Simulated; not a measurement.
Q: Free-standing sheets of NiH2Si2, H-capped MSi2 (111) trilayer-type layer and Ge2H, H-capped lonsdaleite (0001) sheet of 2 bilayers, are relaxed with r²SCAN+D4 in a plane-wave PAW code, and their levels computed with HSE06. Aligned at the vacuum level, what band offsets and what type of junction result?

A: NiH2Si2: VBM -3.31, CBM -3.02 eV; Ge2H: VBM -4.76, CBM -3.54 eV. Valence offset 1.45 eV (NiH2Si2 higher), conduction offset 0.52 eV (Ge2H lower): type III (broken gap).

Mismatch of the primitive lattice constants: 3.930 against 3.989 Å, 1.5 %.

Natural alignment of Kohn–Sham levels: no interface dipole, strain or quasiparticle shift.

Began spin-polarised and lost the moments: NiH2Si2, H-capped MSi2 (111) trilayer-type layer. All cells were relaxed under the symmetry of their starts (and spin orders); stability against distortions was not tested throughout. Scalar-relativistic: spin–orbit coupling is off unless named, which matters more the heavier the elements. Constructed layers (a layer type filled with these elements): NiH2Si2, H-capped MSi2 (111) trilayer-type layer; Ge2H, H-capped lonsdaleite (0001) sheet of 2 bilayers.

Potentials: the later of the program's two PAW sets.
